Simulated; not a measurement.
CdS in space group P6_3mc (No. 186; Pearson symbol hP12) under volume change, LDA (plane waves, PAW), shape and atoms relaxed at each volume.

```
V (Å³/atom)  E − E(relaxed) (meV/atom)  P (GPa)  gap on the k-mesh (eV)
-----------  -------------------------  -------  ----------------------
21.699                             [?]      [?]                     [?]
22.415                            20.4     4.85                    1.10
23.130                             [?]      [?]                     [?]
23.846                             0.0     0.00                    0.97
24.561                             4.3    -1.88                    0.91
25.276                            16.3    -3.46                    0.85
25.992                            34.9    -4.80                    0.78
```

### Question
Complete the blanks.

### Answer

- 23.130, E − E(relaxed) (meV/atom): 4.8
- 23.130, P (GPa): 2.22
- 23.130, gap on the k-mesh (eV): 1.04
- 21.699, E − E(relaxed) (meV/atom): 48.8
- 21.699, P (GPa): 7.96
- 21.699, gap on the k-mesh (eV): 1.16

### Question
What does a third-order Birch–Murnaghan fit give for V₀, B₀ and B′?

### Answer
V₀ = 23.85 Å³/atom, B₀ = 67.9 GPa, B′ = 4.6.

### Question
How does the gap respond to pressure near equilibrium?

### Answer
dE_g/d ln V ≈ -2.1 eV, so dE_g/dP = −(dE_g/d ln V)/B₀ ≈ 31 meV/GPa (for the gap sampled on this mesh).

A made-up cell: these elements were put on the sites of a structure type. Its sites differ from those of the usual phase in this space group: another stacking or structure type. The LDA relaxation kept the symmetry of its start; its stability against distortions is not shown here. Spin–orbit coupling is left out wherever it is not named.

Potentials: the later of the program's two PAW sets.
